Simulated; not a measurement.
Input file for the program:

Input:
```yaml
crystal:
  lattice:
    - [0.0, 2.9508169019, 2.9508169019]
    - [2.9508169019, 0.0, 2.9508169019]
    - [2.9508169019, 2.9508169019, 0.0]
  atoms:
    - { symbol: P, position: [0.75, 0.75, 0.75] }
    - { symbol: In, position: [0.0, 0.0, 0.0] }
kpoints:
  mp_grid: { grid: [6, 6, 6] }
hamiltonian:
  xc: hse06
  pseudopotentials: { kind: paw }
scf:
  occupations: { method: fixed }
checkpoint: { read: static.run }
output: { bader: true, populations: true }
```

Output (shortened):

```
WARN checkpoint.read: basis.xc_grid differs: saved 2, current 1 (points along each axis for each point of the dense box …
WARN checkpoint.read: where the exact-exchange loop starts from the saved orbitals it accepts no state on its first cycle, because this run solves another …
Pseudopotential: P, paw, valence charge 5
Pseudopotential: In, paw, valence charge 13
Functional definition: HSE06
davidson cushion auto → on  (no smearing: the cushion is to keep the highest requested band from converging to the state above it …
Crystal: 2 atoms, lattice volume = 51.387 Å³
Basis set: ecut = 420 eV, 965 PW (Γ)
Bands: 13, of which v1, the nominal top of the filled ones, is band 9 counted from 1 (8 counted from 0)
Symmetry: 24 space group operations
Space group: F-43m (ITA 216), of the structure as read, at distance tolerance 3.7e-5 Å
k-points: 16 of 216 (time reversal used)
Exchange kernel: α = 0.2500, screened, ω = 0.2079 Å⁻¹, Wigner–Seitz truncation, v(0) = 1046.7755 eV·Å³, q-mesh 6×6×6, nearest image of the exchange supercell L …
Frozen-core exchange: fock
iter 1 solved again at ethr=1.45e-9 eV; its pass at ethr=1.00e-1 eV (dr2=2.61e-7 eV) is discarded
SCF iter   1: F=—  HF=-6358.506057 eV  |F-HF|=—  |Δ(HF+E_count)|=         —  Δρ=2.05e-5  dr2=5.03e-7  ethr=1.45e-9  ⟨swp⟩=4.2  Hψ=998  notcnv=0
preconditioner: auto → none
iter 2 solved again at ethr=5.91e-11 eV; its pass at ethr=1.45e-9 eV (dr2=1.06e-8 eV) is discarded
SCF iter   2: F=-6358.506057 eV  HF=-6358.506057 eV  |F-HF|=7.40e-9  |Δ(HF+E_count)|=   1.62e-7  Δρ=4.52e-6  dr2=5.63e-8  ethr=5.91e-11  ⟨swp⟩=3.0  Hψ=1135  notcnv=0
SCF 1 converged in 2 iterations: F = -6358.506057 eV  dr2 = 5.63e-8
hybrid outer 1: dexx = +3.828e-8 eV, tail = 1.34e-6 eV
Crystal: 2 atoms, lattice volume = 51.387 Å³
Exchange kernel: α = 0.2500, screened, ω = 0.2079 Å⁻¹, Wigner–Seitz truncation, v(0) = 1046.7755 eV·Å³, q-mesh 6×6×6, nearest image of the exchange supercell L …
Frozen-core exchange: fock
SCF iter   1: F=—  HF=-6358.506066 eV  |F-HF|=—  |Δ(HF+E_count)|=         —  Δρ=1.91e-5  dr2=4.07e-7  ethr=3.73e-8  ⟨swp⟩=2.0  Hψ=480  notcnv=0
preconditioner: auto → none
iter 2 solved again at ethr=2.79e-11 eV; its pass at ethr=2.24e-9 eV (dr2=5.02e-9 eV) is discarded
SCF iter   2: F=-6358.506065 eV  HF=-6358.506065 eV  |F-HF|=5.56e-9  |Δ(HF+E_count)|=   1.53e-7  Δρ=3.04e-6  dr2=1.10e-8  ethr=2.79e-11  ⟨swp⟩=3.3  Hψ=1213  notcnv=0
SCF 2 converged in 2 iterations: F = -6358.506065 eV  dr2 = 1.10e-8
hybrid outer 2: dexx = +2.876e-8 eV, tail = 2.38e-8 eV, Δε = 4.23e-4 eV (about 8.37e-5 eV left of the loop's levels)
hybrid SCF converged: 2 outer / 4 inner (+0 warm-up), last move |dexx| = 2.88e-8 eV, tail = 2.38e-8 eV
Stability not checked (fock_operator)
Free energy (F): -6358.506065 eV
Frozen-core exchange: fock
Harris-Foulkes:  -6358.506065 eV  (|F-HF|=5.56e-9)
Internal energy: -6358.506065 eV  (E = F + TS)
E sigma→0 (E₀):  -6358.506065 eV
Fermi energy:    6.322191 eV
--- Per-component energies (eV) ---
  E_band       = -84.292819
  E_kinetic    = 313.126789
  E_local      = -1411.675183  (includes V_loc(G=0)·N_el)
  E_nonlocal   = 401.156126
  E_hartree    = 557.943264
  E_xc         = -220.571134
  E_vxc        = -128.120445  (∫ρ·V_xc dr)
  E_exx        = -40.429646  (= α·E_x^exact, valence–valence)
  E_paw        = -4746.188396  (= ΣΔE_a)
  E_vpaw       = -293.809737  (= ΣTr[D̂ρ^β])
  E_aug_tail   = 0.000030  (compensation charges beyond the density's cutoff)
  E_ewald      = -1212.303492
  E_core_change = 0.435577  (= ΣΔE_core)
  E_smearing   =  0.000000  (= −TS)
  E_closure    =  0.000000  (closes the sum)
  Σ components = -6358.506065   (vs F -6358.506065, Δ=0.00e0)
  [band-id]    e_kinetic+e_local+e_nonlocal+2·e_hartree+e_vxc+2·e_exx+e_vpaw+e_augmentation_tail = -84.295184   (vs E_band -84.292819, Δ=-2.36e-3)
--- Band table (eV; the first three rows and the last of 16) ---
  k-point 0: bands = ["-9.5730", "-9.5730", "-9.5730", "-9.4181", "-9.4181", "-6.2672", "6.3222", "6.3222", "6.3222", "7.6980", "11.2329"]
  k-point 1: bands = ["-9.6003", "-9.5612", "-9.5612", "-9.4178", "-9.4178", "-5.9383", "4.0661", "6.0055", "6.0055", "8.8178", "11.6185"]
  k-point 2: bands = ["-9.6520", "-9.5419", "-9.5419", "-9.4126", "-9.4126", "-5.0899", "1.4510", "5.5030", "5.5030", "8.6888", "12.0402"]
  k-point 15: bands = ["-9.7189", "-9.5038", "-9.4802", "-9.4455", "-9.3988", "-3.7226", "0.3063", "3.3419", "3.3979", "10.3045", "10.7671"]
  guard bands above this table: 2 of the run's 13 bands. The solve was not asked for them (output.publish_guard_bands: true or output.eigenvalues …
--- Löwdin populations: 2 sites ---
  site symbol       q [e]
     0      P      5.3066
     1     In     12.6495
  spilling = 0.002441 (of n_electrons = 18.000000)
--- Bader charges: 2 sites ---
  site symbol  charge [e]  shift [e]
     0      P     -0.9838     0.0034
     1     In      0.9838     0.0034
  shift: an alarm, by how much a part of what the PAW files miss would move the charge. Where it is large, compare
  with a run on PAW files of another source; a small one proves nothing
  estimated error of the sums over rays = 2.8e-4 e
```

Cost: roughly 27 core-seconds on shared cores.

The HSE06 relaxation kept the symmetry of its start. Scalar-relativistic: spin–orbit coupling is off unless named, which matters more the heavier the elements.

Potentials: the later of the program's two PAW sets.

The program is a plane-wave DFT code.
